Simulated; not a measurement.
The relaxed structure here is a generated cell of Rh: the first start was made by placing the elements on the sites of a structure type, and the end was not matched to a known phase here, so it may be hypothetical. Known forms of Rh include space group No. 225.

One stationary structure of Rh. These are PBEsol (plane waves to 420 eV, PAW, scalar-relativistic) values and carry that method's errors.

```
CELL_PARAMETERS angstrom
      1.32320     0.76395     4.63653
     -1.32320     0.76395     4.63653
      0.00000    -1.52791     4.63653
ATOMIC_POSITIONS crystal
  Rh 0.08841 0.08841 0.08841
  Rh 0.91159 0.91159 0.91159
```

**Question.** Find the space group and the Wyckoff positions (tolerance 0.01 Å).

**Answer.** Space group R-3m, hexagonal axes (No. 166); a = 2.6464 Å, b = 2.6464 Å, c = 13.9096 Å, α = 90.00°, β = 90.00°, γ = 120.00°

```tsv
atom	site	symmetry	x	y	z
Rh	6c	3m	0.0000	0.0000	0.0884
```

**Question.** Give the shortest distances between elements (the closest pairs, up to four, under 3.6 Å).

**Answer.** Rh–Rh 2.46 Å.

```json
{
  "volume_per_atom": "14.06 Å³",
  "density": "12.15 g/cm³",
  "band_gap": "no gap (metallic)",
  "Density of states at the Fermi level": "about 1.1 states/eV/atom (0.05 eV Fermi–Dirac broadening, 20×20×20 k-mesh)"
}
```

The run was done without spin polarisation, so magnetism was not tested.

The run could not lose the symmetry of its start, so the end can be a saddle point.
